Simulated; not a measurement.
# In5P3: balancing the decomposition

Computed with an electronic-structure code, DFT PBE, scalar-relativistic, plane waves, PAW. All cells share a 420 eV cutoff and Γ-centred k meshes spaced at most about 0.3 Å⁻¹ (about 0.25 or finer for metals, 2π included). No spin polarisation.

Formation energies are uncorrected and refer to the elements' standard structures at the same level. The references include black phosphorus.

All energies are static (0 K, no zero-point motion). The reference form of P is held partly by dispersion forces, which this level lacks.

A trial structure of In5P3 (reached from: random cell; relaxed: space group Pm-3m (No. 221), a = 5.710 Å) has a formation energy of 0.129 eV/atom. At its composition the lowest mixture among the elements and 2 reference phases computed alike (others may be missing) consists of these:

| phase | source | ΔE_f (eV/atom) |
| --- | --- | --- |
| In (solid) | element | -0.002 |
| InP (F-43m) | Materials Project | -0.245 |

The lowest database cell of In (-0.002) lies slightly below the reference, hence the non-zero entry.

Question: Write the balanced decomposition and find its energy per atom, per formula unit and per mole of formula units.

Answer: Balancing In and P gives In5P3 → 2 In + 3 InP. The left side holds 8 atoms, and the products take 2/8 (In) and 6/8 (InP) of them. The mixture therefore lies at 2/8 × (-0.002) + 6/8 × (-0.245) = -0.184 eV/atom. The reaction energy is -0.184 − (0.129) = -0.313 eV/atom. Times 8 atoms that is -2.504 eV per In5P3, and times 96.485 it is -242 kJ per mole of In5P3. Decomposition is downhill, so the trial structure is unstable against this mixture.
